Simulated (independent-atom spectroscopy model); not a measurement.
Simulated survey. Each area is atoms × Dirac-Hartree-Slater cross section × dipole angular factor (unpolarised light) × TPP-2M mean free path, with flat transmission and tabulated elemental binding energies, so there are no chemical shifts. The TPP-2M gap parameter is set to 0, which shortens the paths if the solid is an insulator. At this photon energy non-dipole terms are ignored and TPP-2M is extrapolated. Listed are full shells bound by more than 14 eV, with kinetic energy above 150 eV and area above 1 % of the strongest (a doublet is listed only if both partners pass the cuts on binding and kinetic energy, and then whole if its stronger partner passes 1 %); Auger lines and the 2s levels of N, O and F are left out, and shallow levels are bands in real solids. Conditions: photon energy 5414.7 eV, 54.7° between source and analyser; density 14.825 g/cm³.

**Question.** Every element of the compound shows at least one peak. Which elements are present, and in what ratio?

| binding energy (eV) | relative intensity |
| --- | --- |
| 21.6 | 2.6 |
| 23.5 | 2.1 |
| 32.7 | 4.1 |
| 42.2 | 2.4 |
| 43.2 | 3.3 |
| 46.3 | 1.8 |
| 69.7 | 2.4 |
| 75.0 | 2.8 |
| 226.4 | 23.2 |
| 237.9 | 17.2 |
| 280.0 | 5.7 |
| 284.2 | 4.0 |
| 400.9 | 27.6 |
| 461.5 | 20.4 |
| 463.4 | 15.0 |
| 483.3 | 11.2 |
| 563.4 | 12.5 |
| 586.1 | 14.0 |
| 1735.0 | 100.0 |
| 1793.0 | 72.6 |
| 2194.0 | 86.2 |
| 2469.0 | 41.9 |
| 2708.0 | 28.4 |
| 2838.0 | 86.2 |
| 2967.0 | 46.0 |
| 3224.0 | 37.9 |

In this model the signal per atom, relative to the largest, is 1.00 for the peak at 1735.0, 0.862 for the peak at 2838.0.

**Answer.** TaRu. Assignments: 21.6 Ta 4f7/2, 23.5 Ta 4f5/2, 32.7 Ta 5p3/2, 42.2 Ta 5p1/2, 43.2 Ru 4p3/2, 46.3 Ru 4p1/2, 69.7 Ta 5s, 75.0 Ru 4s, 226.4 Ta 4d5/2, 237.9 Ta 4d3/2, 280.0 Ru 3d5/2, 284.2 Ru 3d3/2, 400.9 Ta 4p3/2, 461.5 Ru 3p3/2, 463.4 Ta 4p1/2, 483.3 Ru 3p1/2, 563.4 Ta 4s, 586.1 Ru 3s, 1735.0 Ta 3d5/2, 1793.0 Ta 3d3/2, 2194.0 Ta 3p3/2, 2469.0 Ta 3p1/2, 2708.0 Ta 3s, 2838.0 Ru 2p3/2, 2967.0 Ru 2p1/2, 3224.0 Ru 2s. Intensity over signal per atom gives Ta 100.0/1.00 ≈ 100, Ru 86.2/0.862 ≈ 100, in the ratio 1 : 1.
